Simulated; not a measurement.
BP (started from an entry of an open crystallographic database), relaxed with r2SCAN, was run under altered settings. All numbers are computed, without spin polarisation but where a row says otherwise.

```
B P
1.0
     0.00000    2.26832    2.26832
     2.26832    0.00000    2.26832
     2.26832    2.26832    0.00000
B P
1 1
Direct
  0.00000 0.00000 0.00000
  0.25000 0.25000 0.25000
```

The base run's other keys:
```yaml
kpoints:
  mp_grid: { grid: [4, 4, 4] }
hamiltonian:
  xc: hse06
scf:
  occupations: { method: fixed }
  n_extra_bands: 4
```

It takes 9 iterations with 459 plane waves at 420 eV and 8 k points, and leaves a mean stress of -0.35 GPa. The gap over this mesh is 2.095 eV. It ran on 4 threads of Arm Neoverse V2, on a shared host.

Outcomes, with energy and stress as changes against the base:
```csv
setting,outcome,ΔF (meV/atom),Δ mean stress (GPa),gap on the mesh (eV),iterations,wall time
"PBE hybrid, exx coeff 0.4, omega 0.2078 1/Å",converged,–,-1.5,2.590,10,1.6 s
"PBE hybrid, exx coeff -0.2, omega 0.3 1/Å",refused,–,–,–,–,0.01 s
hamiltonian.xc: pbe0,converged,–,-0.1,2.823,9,1.4 s
"PBE hybrid, exx coeff 0.15, omega 0.1 1/Å",converged,–,+0.9,1.970,9,1.4 s
scf.occupations: cold 1.5,"converged, warned",+50,-1.0,2.009,13,1.5 s
```
A dash marks a value that wasn't obtained or can't be compared. Stress is positive in compression. The base took 1.5 s.

- PBE hybrid, exx coeff 0.4, omega 0.2078 1/Å. That is 40 % exact exchange, screened with ω = 0.2078 1/Å, against HSE06's 25 % screened at 0.208 1/Å. The mean stress moves by -1.5 GPa and the gap on the mesh by +0.495 eV (to 2.590). Totals of different functionals aren't comparable.
- PBE hybrid, exx coeff -0.2, omega 0.3 1/Å. The input is refused before any iteration. Error: invalid value for `hamiltonian.xc.exx.coeff`: must be finite and in (0, 1]; got -0.2
- hamiltonian.xc: pbe0. The mean stress moves by -0.1 GPa and the gap on the mesh by +0.728 eV (to 2.823). It's another functional on the same cell, so totals aren't comparable.
- PBE hybrid, exx coeff 0.15, omega 0.1 1/Å. That is 15 % exact exchange, screened with ω = 0.1 1/Å, against HSE06's 25 % screened at 0.208 1/Å. The mean stress moves by +0.9 GPa and the gap on the mesh by -0.125 eV (to 1.970). Totals of different functionals aren't comparable. The program warns that on this mesh the truncation of the exchange isn't bounded, so part of the change can be an error of the mesh.
- scf.occupations: cold 1.5. The free energy moves by +50 meV an atom, the mean stress by -1.0 GPa and the gap on the mesh by -0.086 eV (to 2.009). The term −TS is +136 meV an atom, of a sign that arises since this scheme's broadening is partly negative. Warned: filled band counts differ across k points.

The stress of a hybrid is loosely converged in these runs.

The meshes of the hybrids are coarse, so their gaps aren't converged to the digits shown.
